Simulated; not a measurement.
SnO in space group R3m (No. 160; Sn on 3a, O on 3a) at seven volumes, DFT-PBE with PAW potentials, shape and atoms relaxed at each. One row is withheld.

```tsv
V (Å³/atom)	P (GPa)	gap on the k-mesh (eV)
19.102	1.65	0.35
19.732	0.89	0.57
20.362	0.37	0.77
20.992	0.00	0.96
21.621	-0.24	1.09
22.251	?	?
22.881	-0.43	1.31
```

Problem. Fit the shown pressures and predict the withheld one.

Solution. P = (3/2)B₀(x^(7/2) − x^(5/2))[1 + (3/4)(B′ − 4)(x − 1)] with x = (V₀/V)^(2/3). Least squares on the six rows gives V₀ = 20.988 Å³/atom, B₀ = 9.9 GPa, B′ = 13.58. At V = 22.251, x = 0.9618 and P = -0.37 GPa. The run itself gave -0.39 GPa.

Problem. Do the same for the gap.

Solution. A parabola in y = ln(V/V₀) gives E_g = 0.95 + (5.3)y + (-12)y² eV; at y = 0.0584 that is 1.21 eV. The run gave 1.21 eV.

The cell is a constructed one: a structure type filled with these elements; neither database checked (COD, Materials Project) lists it. It is not the phase usual at ambient conditions (space group No. 129). The relaxed cell is a stack of Sn–O layers, and the volume changes almost only through the spacing between them, hence the low B₀ and high B′. PBE was run without a dispersion correction, which matters for such spacings, so V₀, B₀ and B′ are those of plain PBE. The PBE relaxation kept the symmetry of its start; its stability against distortions is not shown here. Scalar-relativistic: spin–orbit coupling is off unless named, which matters more the heavier the elements.

Potentials: the later of the program's two PAW sets.
